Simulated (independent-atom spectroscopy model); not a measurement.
**CoPtO₂: calculated X-ray and electron spectroscopy data**

Density 11.574 g/cm³ (from a DFT-relaxed cell); formula mass 286 g/mol; mass fractions Co 20.6 %, Pt 68.2 %, O 11.2 %.

**Photoelectron survey.** Peak areas are calculated for a homogeneous solid (computed cross sections, dipole angular factors, TPP-2M paths, tabulated binding energies of the elements, no chemical shifts). The TPP-2M gap parameter is set to 0, which shortens the paths if the solid is an insulator. At this photon energy non-dipole terms are ignored and TPP-2M is extrapolated. Listed are full shells bound by more than 14 eV, with kinetic energy above 150 eV and area above 1 % of the strongest (a doublet is listed only if both partners pass the cuts on binding and kinetic energy, and then whole if its stronger partner passes 1 %); Auger lines and the 2s levels of N, O and F are left out, and shallow levels are bands in real solids.

Conditions: photon energy 2984.3 eV, 54.7° between source and analyser.

Peaks as binding energy (eV) (assignment, relative intensity): 51.7 (Pt 5p3/2, 4.6), 58.9 (Co 3p3/2, 2.8), 59.9 (Co 3p1/2, 1.5), 65.3 (Pt 5p1/2, 2.3), 71.2 (Pt 4f7/2, 12.2), 74.5 (Pt 4f5/2, 9.7), 101.0 (Co 3s, 2.9), 101.7 (Pt 5s, 2.2), 314.6 (Pt 4d5/2, 36.1), 331.6 (Pt 4d3/2, 25.8), 519.4 (Pt 4p3/2, 24.1), 532.0 (O 1s, 10.4), 609.1 (Pt 4p1/2, 10.9), 725.4 (Pt 4s, 8.4), 778.1 (Co 2p3/2, 19.7), 793.2 (Co 2p1/2, 10.3), 925.1 (Co 2s, 15.0), 2122.0 (Pt 3d5/2, 100.0), 2202.0 (Pt 3d3/2, 66.4).

**Electron mean free paths.** Calculated: TPP-2M for λ, Dirac partial waves of free atoms for elastic scattering, and the effective attenuation length L = λ(1 − 0.738 ω), ω being the single-scattering albedo. The TPP-2M gap parameter is set to 0, which shortens the paths if the solid is an insulator. Both formulas are extrapolated above 2 keV.

TPP-2M valence count per formula unit: 31; free-electron plasmon energy 32.3 eV.

```
energy (eV)  inelastic λ (nm)  elastic (nm)  transport (nm)  albedo  attenuation length (nm)
        100             0.393         0.220           0.571   0.407                    0.275
        526             0.880         0.539            2.06   0.299                    0.685
        700              1.07         0.635            2.60   0.292                    0.841
        734              1.11         0.652            2.73   0.289                    0.872
       1200              1.59         0.856            4.47   0.262                     1.28
       5000              4.90          1.97            26.8   0.155                     4.34
       8000              7.24          2.66            52.7   0.121                     6.59
      10000              8.73          3.06            72.6   0.107                     8.04
```

**X-ray optical constants.** Calculated from Henke scattering factors for independent atoms, n = 1 − δ + iβ; rough below about 100 eV and near edges. The attenuation length counts photoabsorption alone, and no critical angle is given where β exceeds 0.3 δ.

```csv
hν (eV),δ,β,attenuation length (μm),critical angle (°)
76.4,1.020e-01,8.720e-02,0.0148,–
91.84,8.165e-02,5.017e-02,0.0214,–
97.4,7.363e-02,4.091e-02,0.0248,–
183.3,1.912e-02,1.016e-02,0.0530,–
271,9.886e-03,6.218e-03,0.0586,–
1360,8.573e-04,2.476e-04,0.293,2.37
1486.7,7.190e-04,1.855e-04,0.358,2.17
1740,5.158e-04,1.105e-04,0.513,1.84
6403.8,4.758e-05,4.539e-06,3.39,0.559
```

The total electron density is 2.95 per Å³.

**Core-loss edges.** Calculated core-loss signals from Born partial cross sections, each subshell integrated from its own tabulated edge; fine structure, white lines and giant resonances are missing. Listed are K, p, d and f edges from 35 to 3200 eV; where a pair is split by more than 0.35 of the window only the lower edge is given, and overlap of windows is ignored.

Conditions: 300 keV beam, collection semi-angle 20 mrad, window 200 eV.

| edge (eV) | assignment | relative intensity | cross section (b) |
| --- | --- | --- | --- |
| 52 | Pt O2,3 | 100.0 | 98600 |
| 59 | Co M2,3 | 48.1 | 47400 |
| 71 | Pt N6,7 | 87.3 | 86100 |
| 315 | Pt N4,5 | 6.0 | 5920 |
| 519 | Pt N3 | 1.5 | 1480 |
| 532 | O K | 5.2 | 2550 |
| 778 | Co L2,3 | 4.1 | 4020 |
| 2122 | Pt M5 | 0.46 | 452 |
| 2645 | Pt M3 | 0.094 | 92.4 |
